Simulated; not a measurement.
The elements of this relaxed trial crystal are hidden behind letters.

```
lattice vectors (Å)
   5.4935    0.0000    0.0000
  -2.7467    4.7575    0.0000
   0.0000    0.0000    4.1701
fractional positions
X 0.3333 0.6667 0.2500
X 0.6667 0.3333 0.7500
Z 0.3439 0.2439 0.2500
Z 0.1000 0.3439 0.7500
Z 0.7561 0.1000 0.2500
Z 0.6561 0.7561 0.7500
Z 0.9000 0.6561 0.2500
Z 0.2439 0.9000 0.7500
```

Level of theory: DFT PBE, scalar-relativistic, plane waves, PAW. Cutoff 420 eV, Γ-centred 6×6×8 mesh (8-atom cell), Gaussian smearing of 0.10 eV, no spin polarisation.

```
Space group                              : P6_3/m (No. 176)
Conventional cell                        : a = 5.493 Å, c = 4.170 Å
Volume per atom                          : 13.62 Å³
Density                                  : 10.10 g/cm³
Energy over the elements                 : −0.15 eV/atom
Gap on the 6×6×8 mesh of the 8-atom cell : 0 eV (a metal)
```

Energies are uncorrected and count from the elements' standard states at the same level.

Question: X is a p-block element of period 3 and Z is a d-block element of period 5. Which elements are they?

Answer: X = Si, Z = Ru, so the formula is SiRu3. Density times volume gives a mean mass of 10.10 × 13.62/1.6605 = 82.8 u per atom, and this set has 82.8 u. Si has 3 Ru at 2.35 Å and 6 Ru at 2.62 Å; Ru has 1 Si at 2.35 Å, 2 Si at 2.62 Å, 6 Ru at 2.68–2.75 Å and 2 Ru at 2.92 Å. 

A later test with randomly moved atoms led to a structure 8 meV/atom lower, so this end is a saddle point or a shallow minimum. Another cell of the same search, in P4/mmm, lies 90 meV/atom lower, so this cell isn't the stable form at this level.

Wall time of the runs, where recorded: PBE single point (8 atoms), 16 s; PBE cell relaxation (3 runs, 4 to 8 atoms), 15 to 23 s each. They ran on one thread of AMD EPYC 9R45 (Zen 5). Launch command: `dft run input.yaml --threads 1 --pin off --max-ram 2560MiB --backend cpu --events-out ev --progress --plain --runs-dir out`. This isn't a like-for-like benchmark. The hosts were shared with other jobs. The program was a development build.
